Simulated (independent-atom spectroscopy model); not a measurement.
# X-ray reflectivity of PbS / Si

Simulated: specular X-ray reflectivity by Parratt recursion with Névot-Croce roughness and Henke factors; no beam divergence or background; θ is the grazing angle of incidence, not 2θ. Photon energy 10000 eV; layers from the top.

```csv
layer,density (g/cm³),thickness (nm),roughness of its top (nm)
PbS,7.4,29.7,0.11
Si,2.33,substrate,0.9
```

(θ (°), log₁₀ R): (0.080, -0.02), (0.110, -0.03), (0.140, -0.04), (0.170, -0.05), (0.200, -0.06), (0.230, -0.09), (0.260, -0.15), (0.290, -0.45), (0.320, -0.83), (0.350, -1.15), (0.380, -1.59), (0.410, -1.35), (0.440, -1.87), (0.470, -2.08), (0.500, -1.80), (0.530, -2.13), (0.560, -2.61), (0.590, -2.23), (0.620, -2.29), (0.650, -2.79), (0.680, -2.76), (0.710, -2.54), (0.740, -2.76), (0.770, -3.16), (0.800, -2.94), (0.830, -2.87), (0.860, -3.14), (0.890, -3.35), (0.920, -3.16), (0.950, -3.17), (0.980, -3.43), (1.010, -3.52), (1.040, -3.38), (1.070, -3.43), (1.100, -3.65), (1.130, -3.67), (1.160, -3.59), (1.190, -3.66), (1.220, -3.82), (1.250, -3.83), (1.280, -3.78), (1.310, -3.86), (1.340, -3.98), (1.370, -3.98), (1.400, -3.97), (1.430, -4.04), (1.460, -4.12), (1.490, -4.12), (1.520, -4.13), (1.550, -4.19)

The reflectivity stays below one half from 0.29° on. Away from its ends the grid shows 9 minima deeper than 0.02 in log₁₀ R, and log₁₀ R is -4.2 at 1.55°. Above the critical angle this step would barely resolve the fastest fringes.
